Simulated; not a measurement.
Relaxed candidate structures of ZrCl₄:

A. Im-3m (No. 229), cI10; a = b = c = 6.188 Å, α = β = γ = 90.00°; Cl 8c (0.250, 0.250, 0.250); Zr 2a (0.000, 0.000, 0.000); non-magnetic

B. P2/c (No. 13), mP10; a = 7.023 Å, b = 8.364 Å, c = 6.348 Å, α = 90.00°, β = 106.71°, γ = 90.00°; Zr 2e (0.000, 0.149, 0.250); Cl 4g (0.231, 0.328, 0.462); Cl 4g (0.204, 0.095, 0.991); non-magnetic

### Question
Order them by energy per atom (lowest first) at the level PBE (plane waves to 420 eV, PAW, scalar-relativistic).

### Answer
B (reference, the lowest among the structures calculated here), A (+0.60 eV/atom)

1 run with a doubtful electronic state, a coarser numerical grid, an end not at rest or a source that can't be used is left out. 3 generated cells of layers, chains or molecules, poorly bound without dispersion, are left out. Each run could gain symmetry but not lose that of its start, so entries can be saddle points. From databases, or of a type measured for this composition: P2/c, mP10, non-magnetic; the others are generated cells (placed on structure types, drawn at random, substituted or restacked) that were not matched to a known phase here. Each structure is listed in the lowest spin state found for it. The real structure of this composition may not be among these. Static energies at zero pressure. No spin polarisation in the result. The d or f electrons are treated with no Hubbard U. No dispersion correction is included, so spacings between layers, chains or molecules are soft and tend to come out too large.
